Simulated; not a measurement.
What moves the field gradients of Cs2As2OF10?

Cell of run 1: a computed structure from the Materials Project (it need not be an observed phase).

Space group P2_1/m (No. 11); a = 5.7052, b = 10.9270, c = 9.3913 Å, β = 105.29°.

```
site  Wyckoff  site symmetry       x       y       z
  Cs       4f              1  0.8241  0.9843  0.2473
 As5       2e              m  0.4944  0.2500  0.4774
 As6       2e              m  0.2749  0.2500  0.1136
   O       2e              m  0.5073  0.2500  0.2864
 F11       4f              1  0.2683  0.1332  0.4514
 F12       4f              1  0.7328  0.9151  0.8936
 F13       4f              1  0.7271  0.3643  0.5166
 F15       2e              m  0.0213  0.2500  0.1897
 F16       2e              m  0.4881  0.7500  0.9768
 F19       2e              m  0.9353  0.7500  0.0663
 F22       2e              m  0.5011  0.2500  0.6691
```

One atom of each set is listed.

All runs are DFT with the program (plane waves and PAW, scalar-relativistic unless spin–orbit coupling is named, Γ-centred meshes, Fermi–Dirac smearing where given) in this cell.

Run 1: PBE, atoms as given; 420 eV, 4×2×3 k-points, smearing 0.02 eV.
Run 2: r2SCAN, atoms as given; 500 eV, 4×2×3 k-points, smearing 0.02 eV.
Run 3: PBE, gradients read without the response of the cores, atoms as given; 420 eV, 4×2×3 k-points, smearing 0.02 eV.

```tsv
run	F11 V_zz (η)	F15 V_zz (η)	F16 V_zz (η)
1	19.86 (0.04)	19.95 (0.10)	19.97 (0.07)
2	?	?	?
3	20.3 (0.04)	20.4 (0.10)	20.4 (0.07)
```

V_zz in 10²¹ V/m²; 3 of the 11 sets of like atoms are followed.

**Question.** Estimate the row of run 2.

**Answer.** F11: 20.2 (0.04); F15: 20.4 (0.09); F16: 20.4 (0.07). It lies nearest to run 3, from whose tensors on these sites it differs by 0.12 at most (largest principal value of the difference, on F16). Taken one at a time, the functional (r2SCAN with its higher cutoff) moves the tensors on these sites by up to 0.46 (largest principal value of the change, on F15), the response of the cores by 0.45 (F16).

In run 2 the atoms aren't at the calculated equilibrium (largest force 0.93 eV/Å).

Time and hardware: 3 timed runs behind this (inputs of 30 atoms) took 1.8 to 4.1 min of wall time each, on one thread of Arm Neoverse V2. Launch command: `dft run input.yaml --threads 1 --pin off --max-ram 3072MiB --backend cpu --events-out ev --progress --plain --runs-dir out`. The hosts were shared, and the program was a development build.
